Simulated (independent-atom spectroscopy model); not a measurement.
Sc₂In: photoelectron survey

Material: Sc₂In, density 4.899 g/cm³ (from a DFT-relaxed cell). Simulated without chemical shifts from Dirac-Slater cross sections, dipole angular factors and TPP-2M paths; analyser transmission is flat. The TPP-2M gap parameter is set to 0, which shortens the paths if the solid is an insulator. Listed are full shells bound by more than 14 eV, with kinetic energy above 150 eV and area above 1 % of the strongest (a doublet is listed only if both partners pass the cuts on binding and kinetic energy, and then whole if its stronger partner passes 1 %); Auger lines and the 2s levels of N, O and F are left out, and shallow levels are bands in real solids.

Conditions: photon energy 1486.7 eV, 45° between source and analyser.

```tsv
binding energy (eV)	assignment	relative intensity
16.9	In 4d5/2	13.2
17.7	In 4d3/2	9.1
28.3	Sc 3p	12.5
51.1	Sc 3s	7.1
73.5	In 4p	21.9
122.9	In 4s	6.2
398.7	Sc 2p3/2	63.6
403.6	Sc 2p1/2	32.7
443.9	In 3d5/2	100.0
451.4	In 3d3/2	68.6
498.0	Sc 2s	38.3
665.3	In 3p3/2	54.5
703.2	In 3p1/2	26.0
827.2	In 3s	15.6
```

**Question.** How do the shares of the listed intensity compare with the atomic fractions?

**Answer.** In: 67.2 % of the intensity, 33.3 % of the atoms; Sc: 32.8 % of the intensity, 66.7 % of the atoms. Subshell cross sections and mean free paths differ from peak to peak.
